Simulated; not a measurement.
## V3S and its competing phases

Theory: DFT PBE, scalar-relativistic, plane waves, PAW. All cells share a 420 eV cutoff and Γ-centred k meshes spaced at most about 0.3 Å⁻¹ (about 0.25 or finer for metals, 2π included). No spin polarisation.

The zero of energy is the elements' standard structures at the same level; no fitted shifts are applied.

Temperature and zero-point effects are left out. In Fm-3m an odd number of electrons in the primitive cell allows no gap without spin; a larger cell or a magnetic state could open one. No Hubbard U is applied to the 3d shell of V. The reference form of S is held partly by dispersion forces, which this level lacks.

The competitors are the elements and 6 reference phases of this chemical system (from databases or known types: V3S, V3S4, V5S4, VS, VS2, VS4), relaxed at the same level; some compounds that the Crystallography Open Database lists (V5S8) aren't among them, so the margin is a lower bound.

The candidate was reached from: Li3Sb type (Fm-3m).

```yaml
crystal:
  lattice:
    - [0.00000, 2.91784, 2.91784]
    - [2.91784, 0.00000, 2.91784]
    - [2.91784, 2.91784, 0.00000]
  atoms:
    - { symbol: V, position: [0.50000, 0.50000, 0.50000] }
    - { symbol: V, position: [0.25000, 0.25000, 0.25000] }
    - { symbol: V, position: [0.75000, 0.75000, 0.75000] }
    - { symbol: S, position: [0.00000, 0.00000, 0.00000] }
```

Question: Is it stable, and against what?

Answer: Not the lowest form: another structure of the same formula lies lower. Its formation energy is 0.032 eV/atom. The lowest competing phase at this composition is this:

```tsv
phase	space group	source	share of atoms	ΔE_f (eV/atom)
V3S	P4_2/nbc (No. 133)	Materials Project	1.0000	-0.557
```

The candidate lies 0.59 eV/atom above this phase. Its margin to the true hull is at least that. The candidate matches no cell in the subsets of the Crystallography Open Database and the Materials Project at hand. The margin is far too high for a likely synthesis. 
